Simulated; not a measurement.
A run. Input:

Input:
```yaml
crystal:
  lattice:
    - [4.0576663132, 0.0, 0.0]
    - [-2.0288331566, 3.5140421073, 0.0]
    - [0.0, 0.0, 41.0]
  periodic: [true, true, false]
  atoms:
    - { symbol: Ge, position: [0.0, 0.0, 0.4502803638] }
    - { symbol: Ge, position: [0.3333333333, 0.6666666667, 0.4696407002] }
    - { symbol: Ge, position: [0.3333333333, 0.6666666667, 0.5303592998] }
    - { symbol: Ge, position: [0.0, 0.0, 0.5497196362] }
    - { symbol: H, position: [0.0, 0.0, 0.4123227172] }
    - { symbol: H, position: [0.0, 0.0, 0.5876772828] }
kpoints:
  mp_grid: { grid: [12, 12, 1] }
basis: { xc_grid: 2 }
hamiltonian:
  xc: pbe
  pseudopotentials: { kind: paw }
scf:
  occupations: { method: fixed }
output:
  optics: { e_range: [0.0, 10.0], de: 0.05, sigma: 0.1, bands: { spectra_wanted_up_to: 8 eV } }
```

Output (shortened):

```
output.optics: the spectra are integrated over the Brillouin zone by k·p interpolation around the k-points, where levels, occupations, output.optics.sigma and …
Pseudopotential: Ge, paw, valence charge 14
Pseudopotential: H, paw, valence charge 1
Functional definition: PBE
Crystal: 6 atoms, lattice volume = 584.611 Å³
Basis set: ecut = 420 eV, 11405 PW (Γ), exchange–correlation on 60×60×576 points (8 copies of the dense FFT grid, shifted against one another)
Bands: 35, of which v1, the nominal top of the filled ones, is band 29 counted from 1 (28 counted from 0)
Symmetry: 12 space group operations
Space group: P-6m2 (ITA 187), of the structure as read, at distance tolerance 8.4e-5 Å
k-points: 19 of 144 (time reversal used)
SCF iter   1: F=—  HF=-17211.167303 eV  |F-HF|=—  |Δ(HF+E_count)|=         —  Δρ=7.07e-4  dr2=5.82e-3  ethr=1.77e-3  ⟨swp⟩=6.2  Hψ=2577  notcnv=0  defer=73
preconditioner: auto → Resta (q_TF=auto, 1.856 Å⁻¹)
SCF iter   2: F=—  HF=-17211.165023 eV  |F-HF|=—  |Δ(HF+E_count)|=   2.28e-3  Δρ=3.16e-4  dr2=1.05e-3  ethr=1.00e-5  ⟨swp⟩=3.7  Hψ=1628  notcnv=0  defer=76
SCF iter   3: F=—  HF=-17211.165489 eV  |F-HF|=—  |Δ(HF+E_count)|=   4.67e-4  Δρ=1.57e-4  dr2=3.62e-4  ethr=1.81e-6  ⟨swp⟩=3.0  Hψ=1288  notcnv=0  defer=76
SCF iter   4: F=—  HF=-17211.165595 eV  |F-HF|=—  |Δ(HF+E_count)|=   1.05e-4  Δρ=6.26e-5  dr2=9.11e-5  ethr=6.23e-7  ⟨swp⟩=3.9  Hψ=1329  notcnv=0  defer=76
SCF iter   5: F=—  HF=-17211.165618 eV  |F-HF|=—  |Δ(HF+E_count)|=   2.30e-5  Δρ=2.45e-5  dr2=6.39e-6  ethr=1.57e-7  ⟨swp⟩=3.6  Hψ=1295  notcnv=0  defer=76
SCF iter   6: F=—  HF=-17211.165623 eV  |F-HF|=—  |Δ(HF+E_count)|=   5.36e-6  Δρ=7.25e-6  dr2=3.10e-7  ethr=1.10e-8  ⟨swp⟩=3.6  Hψ=1364  notcnv=0  defer=76
SCF iter   7: F=—  HF=-17211.165677 eV  |F-HF|=—  |Δ(HF+E_count)|=   5.41e-5  Δρ=1.90e-6  dr2=2.00e-8  ethr=5.34e-10  ⟨swp⟩=2.6  Hψ=1247  notcnv=0  defer=75
SCF iter   8: F=—  HF=-17211.165677 eV  |F-HF|=—  |Δ(HF+E_count)|=   1.43e-8  Δρ=3.89e-7  dr2=8.38e-10  ethr=3.46e-11  ⟨swp⟩=3.0  Hψ=1299  notcnv=0  defer=76
SCF iter  10: F=-17211.165677 eV  HF=-17211.165677 eV  |F-HF|=5.82e-11  |Δ(HF+E_count)|=   1.52e-9  Δρ=2.56e-8  dr2=3.12e-12  ethr=1.00e-12  ⟨swp⟩=17.5  Hψ=3307  notcnv=0
SCF 1 converged in 10 iterations: F = -17211.165677 eV  dr2 = 3.12e-12
NSCF: frozen V_eff on 19 k-points
Optics k sum: 0 of 19 k-points
Optics k sum: 1 of 19 k-points
Optics k sum: 2 of 19 k-points
Optics k sum: 3 of 19 k-points
Optics k sum: 4 of 19 k-points
Optics k sum: 5 of 19 k-points
Optics k sum: 6 of 19 k-points
Optics k sum: 7 of 19 k-points
Optics k sum: 8 of 19 k-points
Optics k sum: 9 of 19 k-points
Optics k sum: 10 of 19 k-points
Optics k sum: 11 of 19 k-points
Optics k sum: 12 of 19 k-points
Optics k sum: 13 of 19 k-points
Optics k sum: 14 of 19 k-points
Optics k sum: 15 of 19 k-points
Optics k sum: 16 of 19 k-points
Optics k sum: 17 of 19 k-points
Optics k sum: 18 of 19 k-points
Optics k sum: 19 of 19 k-points
Optics k sum: 0 of 19 k-points
Optics k sum: 1 of 19 k-points
Optics k sum: 2 of 19 k-points
Optics k sum: 3 of 19 k-points
Optics k sum: 4 of 19 k-points
Optics k sum: 5 of 19 k-points
Optics k sum: 6 of 19 k-points
Optics k sum: 7 of 19 k-points
Optics k sum: 8 of 19 k-points
Optics k sum: 9 of 19 k-points
Optics k sum: 10 of 19 k-points
Optics k sum: 11 of 19 k-points
Optics k sum: 12 of 19 k-points
Optics k sum: 13 of 19 k-points
Optics k sum: 14 of 19 k-points
Optics k sum: 15 of 19 k-points
Optics k sum: 16 of 19 k-points
Optics k sum: 17 of 19 k-points
Optics k sum: 18 of 19 k-points
Optics k sum: 19 of 19 k-points
NSCF: frozen V_eff on 1 k-points
NSCF: frozen V_eff on 1 k-points
NSCF: frozen V_eff on 1 k-points
output.optics: what the bands over the 64 summed would add to eps1, eps2 and the energy-loss function is held between a lower and an upper bound (8 Lanczos …
SCF converged after 10 iterations
Free energy (F): -17211.165677 eV
Harris-Foulkes:  -17211.165677 eV  (|F-HF|=5.82e-11)
Internal energy: -17211.165677 eV  (E = F + TS)
E sigma→0 (E₀):  -17211.165677 eV
Fermi energy:    -4.537411 eV
--- Per-component energies (eV) ---
  E_band       = -1329.267567
  E_kinetic    = 469.956545
  E_local      = -183849.006786  (includes V_loc(G=0)·N_el)
  E_nonlocal   = 1678.463925
  E_hartree    = 90953.296823
  E_xc         = -318.290239
  E_vxc        = -279.002995  (∫ρ·V_xc dr)
  E_paw        = -8082.292100  (= ΣΔE_a)
  E_vpaw       = -1256.270783  (= ΣTr[D̂ρ^β])
  E_aug_tail   = -0.001204  (compensation charges beyond the density's cutoff)
  E_ewald      = 81936.707360
  E_smearing   =  0.000000  (= −TS)
  E_closure    =  0.000000  (closes the sum)
  Σ components = -17211.165677   (vs F -17211.165677, Δ=0.00e0)
  [band-id]    e_kinetic+e_local+e_nonlocal+2·e_hartree+e_vxc+e_vpaw+e_augmentation_tail = -1329.267653   (vs E_band -1329.267567, Δ=-8.68e-5)
--- Band table (eV; the first three rows and the last of 19) ---
  k-point 0: bands = ["-28.9849", "-28.9849", "-28.9652", "-28.9652", "-28.9543", "-28.9186", "-28.9186", "-28.8957", "-28.8957", "-28.8491", "-28.8469", "-28.7659", "-28.7659", "-28.7489", "-28.7332", "-28.7332", "-28.7235", "-28.7235", "-28.7104", …
  k-point 1: bands = ["-28.9878", "-28.9870", "-28.9682", "-28.9663", "-28.9544", "-28.9149", "-28.9140", "-28.8921", "-28.8906", "-28.8498", "-28.8465", "-28.7690", "-28.7686", "-28.7563", "-28.7375", "-28.7326", "-28.7229", "-28.7212", "-28.7074", …
  k-point 2: bands = ["-28.9932", "-28.9918", "-28.9748", "-28.9680", "-28.9552", "-28.9058", "-28.9047", "-28.8843", "-28.8783", "-28.8519", "-28.8440", "-28.7762", "-28.7745", "-28.7698", "-28.7466", "-28.7320", "-28.7230", "-28.7164", "-28.7021", …
  k-point 18: bands = ["-29.0225", "-29.0134", "-28.9934", "-28.9553", "-28.9242", "-28.8946", "-28.8747", "-28.8552", "-28.8412", "-28.8300", "-28.8284", "-28.8176", "-28.8038", "-28.7899", "-28.7744", "-28.7713", "-28.7377", "-28.6850", "-28.6816", …
  ° read free of the cell's end (the report's vacuum.weakly_bound_levels)
```

Cost: very roughly 4 core-minutes on shared cores.

The layer was typed in or built on a layer type; whether it exists free-standing was not checked. Symmetry was held in the PBE relaxation; its stability against distortions is not shown here. Spin–orbit coupling is left out wherever it is not named.

Potentials: the later of the program's two PAW sets.

The program is a plane-wave DFT code.
